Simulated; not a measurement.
MgSnP2 as one 4-atom ordering (P-4m2) on the zincblende lattice (r2SCAN geometry), in the program:

```cif
data_structure
_symmetry_space_group_name_H-M 'P 1'
_symmetry_Int_Tables_number 1
_cell_length_a 4.0848
_cell_length_b 4.0848
_cell_length_c 5.9699
_cell_angle_alpha 90.000
_cell_angle_beta 90.000
_cell_angle_gamma 90.000
_cell_volume 99.61
loop_
_atom_site_label
_atom_site_type_symbol
_atom_site_fract_x
_atom_site_fract_y
_atom_site_fract_z
_atom_site_occupancy
Mg1 Mg 0.00000 0.00000 0.00000 1
P1 P 0.00000 0.50000 0.24852 1
Sn1 Sn 0.50000 0.50000 0.50000 1
P2 P 0.50000 0.00000 0.75148 1
```

G0W0@PBE with 374 empty bands, a screening cutoff of 140 eV and a 4×4×2 mesh (PAW, contour deformation) gives 1.171 eV over the mesh points, from a PBE gap of 0.621 eV; it sums over 391 bands with 367 plane waves in the screening and a wave cutoff of 420 eV. No extrapolation in bands, cutoff or mesh was made for G0W0. The cell comes from a prototype generator: it can be a known phase or a hypothetical one. Spin polarisation is off.

**Question.** Estimate the gap with empty bands 161, screening cutoff 80 eV.

**Answer.** 1.189 eV (+0.018 eV), from a Kohn-Sham gap of 0.621 eV.

**Question.** Another run gave a Kohn-Sham gap of 0.432 eV and a G0W0 gap of 1.055 eV, summing over 391 bands with 367 plane waves in the screening and a wave cutoff of 420 eV. What was changed?

**Answer.** Starting point LDA. The Kohn-Sham gap has moved while bands and screening basis stay.

No spin-orbit coupling is included; it can move band edges with weight on the heavy atoms by tenths of an eV.

Cost: 3 timed runs behind this (inputs of 4 atoms) took 37 s to 3.7 min of wall time each, on 2 threads of Arm Neoverse V1. Launch command: `dft run input.yaml --threads 2 --pin off --max-ram 3686MiB --backend cpu --events-out ev --progress --plain --runs-dir out`. The hosts were shared with other jobs. The program was a development build.
